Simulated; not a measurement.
Profile along the Au–Au line in Au (hcp, Mg type)

Au (hcp, Mg type), conventional cell a = b = 2.8370 Å, c = 4.7620 Å, α = β = 90.00°, γ = 120.00°. The calculation uses the primitive cell of 2 atoms, to which meshes and values per cell refer.

Fields along a shortest Au–Au line of a (-1 1 0 2) plane (2.84 Å), from Au to Au, interpolated on the slice's grid (step about 0.3 Å). All values below come from LDA (plane waves to 420 eV, PAW, scalar-relativistic). k mesh 19×19×10. Near the nuclei the fields are pseudised (PAW); where an atom keeps semicore shells as valence, they peak there. Au was relaxed with its symmetry unable to fall. Spin-orbit coupling is left out, though Au is heavy. The relaxation of Au began in Cmcm and ended in this group. This is one of several known forms of Au; the measured ambient cells at hand have space group No. 225.

```
distance from Au (Å)  valence electron density (e/Å³)  electron localisation function
--------------------  -------------------------------  ------------------------------
0.00                                            15.06                               x
0.14                                            14.07                               x
0.28                                            11.79                               x
0.43                                             9.06                               x
0.57                                             6.11                            0.56
0.71                                             3.47                            0.50
0.85                                             1.77                            0.43
0.99                                             0.89                            0.34
1.14                                             0.51                            0.26
1.28                                             0.36                            0.23
1.42                                             0.32                            0.22
1.56                                             0.36                            0.23
1.70                                             0.51                            0.26
1.85                                             0.89                            0.34
1.99                                             1.77                            0.43
2.13                                             3.47                            0.50
2.27                                             6.11                            0.56
2.41                                             9.06                               x
2.56                                            11.79                               x
2.70                                            14.07                               x
2.84                                            15.06                               x
```

x: too close to a nucleus for the ELF to mean much.

Density on the Au–Au line (2.84 Å) at its midpoint: 0.32 e/Å³. ELF at that point: 0.22.
